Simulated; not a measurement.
Notes on a calculation: MgPa in the CuAu-type structure

Computed with an electronic-structure code (plane waves, PAW, 420 eV cutoff): PBEsol, scalar-relativistic, collinear spin, 10×10×6 k-mesh, Gaussian smearing of 0.05 eV; PAW files: the program's generated set soft_2.

The structure was built from a prototype; whether the compound forms in it isn't claimed.

The start:

```xyz
2
Lattice="3.4317 0.0000 0.0000 0.0000 3.4317 0.0000 0.0000 0.0000 4.4979" Properties=species:S:1:pos:R:3 pbc="T T T"
Pa    0.0000    0.0000    0.0000
Mg    1.7158    1.7158    2.2490
```

Starting moments (μB, in the order of the atoms): 2.0, 0.0.

The first steps of the search for zero pressure:

| run | level | k-mesh | kind | V (Å³/atom) | P (GPa) | gap on the mesh (eV) | largest moment (μB) |
| --- | --- | --- | --- | --- | --- | --- | --- |
| 1 | PBEsol | 6×6×4 | fixed cell | 26.48 | -6.6 | metal | 0.00 |
| 2 | PBEsol | 6×6×4 | shape and atoms relaxed, volume fixed | 26.48 | -7.6 | metal | 0.00 |

(1) At which volume does PBEsol reach zero pressure?

Answer:

(1) 22.69 Å³/atom, about 14.3 % under the start.

The steps that followed:

| run | level | k-mesh | kind | V (Å³/atom) | P (GPa) | E − E(final) (meV/atom) | gap on the mesh (eV) | largest moment (μB) |
| --- | --- | --- | --- | --- | --- | --- | --- | --- |
| 3 | PBEsol | 6×6×4 | shape and atoms relaxed, volume fixed | 25.16 | -5.2 | – | metal | 0.00 |
| 4 | PBEsol | 6×6×4 | shape and atoms relaxed, volume fixed | 23.90 | -2.2 | – | metal | 0.00 |
| 5 | PBEsol | 6×6×4 | shape and atoms relaxed, volume fixed | 23.17 | 0.0 | – | metal | 0.00 |
| 6 | PBEsol | 10×10×6 | shape and atoms relaxed, volume fixed | 23.17 | -1.2 | 2.2 | metal | 0.00 |
| 7 | PBEsol | 10×10×6 | shape and atoms relaxed, volume fixed | 22.97 | -0.8 | 0.6 | metal | 0.18 |
| 8 | PBEsol | 10×10×6 | shape and atoms relaxed, volume fixed | 22.69 | 0.0 | 0.0 | metal | 0.18 |

The final structure (symmetry read at 0.01 Å). The structure is tetragonal, space group P4/mmm (No. 123). The conventional cell has a = 2.940 Å, b = 2.940 Å, c = 5.248 Å, α = 90.00°, β = 90.00°, γ = 90.00°. Pa (site symmetry 4/mmm) is surrounded by 4 Pa at 2.94 Å and 8 Mg at 3.35 Å. Mg (site symmetry 4/mmm) has 4 Mg at 2.94 Å and 8 Pa at 3.35 Å as nearest neighbours. (Shells end 15 % past the nearest neighbour.)

- At the final geometry the gap, band path included, is zero (metallic) and the site spin moments are Pa 0.18 μB.
- The equation of state gives B0 = 65 GPa.
- Against the elements' standard states, run alike and uncorrected, the formation energy is 0.31 eV/atom, so this structure is unstable against them at this level.
- The runs in the table took roughly 7 core-minutes.

Spin–orbit coupling, which matters for such heavy elements, is left out. The run wasn't fully tested for a lower electronic state. Site moments are of spin, integrated over atomic spheres.
